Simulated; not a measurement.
## Screening candidate structures of Cs3TeP3

The calculation used DFT PBE, scalar-relativistic, plane waves, PAW. Each cell gets a short relaxation within its symmetry: 420 eV, a coarse mesh through Γ, smearing of 0.2 eV, at most 16 steps to 0.08 eV/Å and 0.8 GPa. No spin polarisation. Energies are free energies per atom, good to about 0.1 eV/atom between metallic cells, end volumes are rough, and groups of ends are read at 0.1 Å.

The candidates are structure types from databases with the species swapped and random cells on Wyckoff sites, with guessed sizes.

| # | made from | sites | V start (Å³/atom) |
| --- | --- | --- | --- |
| 1 | La3GaBr3 cell (Pm-3m) | Cs 3c; Te 1b; P 3d | 38.7 |
| 2 | random sites (P-62m) | Cs 1b, 2c; Te 1a; P 3f | 39.2 |
| 3 | random sites (P4/mmm) | Cs 2e, 1c; Te 1b; P 2f, 1a | 35.8 |
| 4 | random sites (P-3m1) | Cs 2d, 1a; Te 1b; P 3f | 37.5 |
| 5 | random sites (P3) | Cs 1b, 1c, 1a; Te 1a; P 3d | 44.2 |
| 6 | random sites (R-3m) | Cs 3a, 6c; Te 3b; P 9e | 41.1 |
| 7 | random sites (P6/mmm) | Cs 3g; Te 1b; P 2c, 1a | 39.8 |
| 8 | Zn3PBr3 cell (Pm) | Cs 1a, 1b, 1a; Te 1b; P 1a, 1b, 1b | 39.4 |
| 9 | random sites (P4mm) | Cs 2c, 1b; Te 1a; P 2c, 1b | 37.7 |
| 10 | random sites (C2/m) | Cs 4f, 2b; Te 2c; P 4h, 2a | 35.2 |
| 11 | NbZn3Ga3 cell (R-3m) | Cs 9e; Te 3a; P 9d | 36.5 |
| 12 | random sites (R-3m) | Cs 9e; Te 3b; P 9d | 36.5 |
| 13 | random sites (P6/mmm) | Cs 3f; Te 1a; P 3g | 37.7 |
| 14 | random sites (P4/mmm) | Cs 1d, 2e; Te 1b; P 2g, 1c | 42.0 |
| 15 | random sites (P-1) | Cs 2i, 1c; Te 1b; P 2i, 1e | 38.3 |
| 16 | random sites (P6/mmm) | Cs 3f; Te 1b; P 3g | 34.7 |
| 17 | random sites (P6/mmm) | Cs 2c, 1a; Te 1b; P 3g | 44.5 |
| 18 | random sites (P4/mmm) | Cs 1d, 2f; Te 1c; P 1b, 2e | 41.5 |
| 19 | random sites (P6/mmm) | Cs 2c, 1b; Te 1a; P 3g | 43.4 |
| 20 | random sites (Cmmm) | Cs 4l, 2d; Te 2a; P 4e, 2c | 38.0 |
| 21 | Ca3PCl3 cell (Pm-3m) | Cs 3d; Te 1a; P 3c | 36.9 |
| 22 | random sites (R-3m) | Cs 9e; Te 3a; P 6c, 3b | 38.7 |
| 23 | random sites (R3m) | Cs 9b; Te 3a; P 3a, 3a, 3a | 35.4 |
| 24 | random sites (P4/mmm) | Cs 1d, 2g; Te 1a; P 2f, 1c | 39.5 |
| 25 | random sites (R32) | Cs 6c, 3b; Te 3a; P 9d | 36.7 |
| 26 | Mg3NF3 cell (Pm-3m) | Cs 3d; Te 1b; P 3c | 29.1 |
| 27 | random sites (P-62m) | Cs 3g; Te 1a; P 3f | 41.9 |
| 28 | random sites (P-62m) | Cs 3g; Te 1b; P 1a, 2d | 42.3 |
| 29 | random sites (R-3m) | Cs 3b, 6c; Te 3a; P 9d | 39.1 |
| 30 | Ca3AsCl3 cell (Pm-3m) | Cs 3c; Te 1a; P 3d | 37.6 |
| 31 | random sites (P6mm) | Cs 3c; Te 1a; P 2b, 1a | 42.1 |
| 32 | Tl3AsS3 cell (R3m) | Cs 9b; Te 3a; P 9b | 36.3 |
| 33 | Ga3Te3As cell (Cm) | Cs 2a, 2a, 2a; Te 2a; P 2a, 2a, 2a | 41.1 |
| 34 | random sites (P-1) | Cs 1c, 2i; Te 1h; P 1d, 1b, 1a | 34.4 |
| 35 | random sites (P6/mmm) | Cs 3g; Te 1b; P 3f | 39.4 |

**Question.** Rank the ends, and say which starts fall together.

**Answer.** The lowest end, though stopped early, has space group P3 (No. 143) and 42.5 Å³/atom; only candidate 5 reaches it. The lowest start before relaxing, candidate 25, ends 0.35 eV/atom higher, so unrelaxed energies would have misled.

```csv
#,E start (eV/atom),E end (eV/atom),end group,V end (Å³/atom),finished,same end as
5,1.88,0.00,P3,42.5,stopped early,-
27,0.89,0.27,P-62m,41.7,yes,-
15,3.59,0.31,P-1,44.2,stopped early,-
32,2.61,0.33,R3m,41.5,stopped early,-
25,0.69,0.35,R32,47.1,yes,-
34,1.72,0.35,P-1,45.2,stopped early,-
23,2.19,0.37,R3m,58.2,yes,-
33,0.95,0.38,Cm,41.3,stopped early,-
8,0.94,0.38,Pm,41.5,stopped early,-
10,1.06,0.39,C2/m,55.5,yes,-
2,2.15,0.46,P-62m,73.7,yes,-
24,0.89,0.50,P4/mmm,56.1,yes,-
20,0.78,0.56,Cmmm,46.8,yes,-
22,1.10,0.65,R-3m,48.8,yes,-
19,0.91,0.70,P6/mmm,35.4,yes,-
29,0.77,0.73,R-3m,34.5,yes,-
6,2.26,0.73,R-3m,33.1,yes,29
14,1.65,0.73,P4/mmm,63.4,yes,-
31,3.44,0.76,P6mm,41.2,yes,-
7,0.79,0.77,P6/mmm,43.1,yes,-
9,2.27,0.80,P4mm,35.1,stopped early,-
17,1.00,0.81,P6/mmm,32.5,yes,-
30,0.82,0.81,Pm-3m,39.2,yes,-
26,1.10,0.81,Pm-3m,39.0,yes,30
4,0.85,0.81,P-3m1,33.9,yes,-
3,1.00,0.82,P4/mmm,42.2,yes,-
11,0.97,0.83,R-3m,36.9,yes,-
12,1.07,0.88,R-3m,34.9,yes,-
18,0.95,0.91,P4/mmm,44.3,yes,-
28,1.87,0.92,P-62m,66.9,yes,-
16,1.51,1.06,P6/mmm,36.3,yes,-
35,1.55,1.18,P6/mmm,41.3,yes,-
13,1.50,1.18,P6/mmm,41.0,yes,35
21,1.56,1.35,Pm-3m,51.4,yes,-
1,1.50,1.36,Pm-3m,49.6,yes,21
```

Energies count from the lowest end; groups are read at 0.1 Å. Cells stopped early, at the step cap or the time limit, are upper bounds. Ends are matched loosely, so a merged end can be a slightly distorted copy, and ends listed apart can be strained forms of one structure.

Spin–orbit coupling, which can matter for Te, is left out. The runs shown took about 47 CPU minutes on Arm Neoverse V1, a shared host. Some candidate types were left out of the draw beforehand, so a known form may be missing.
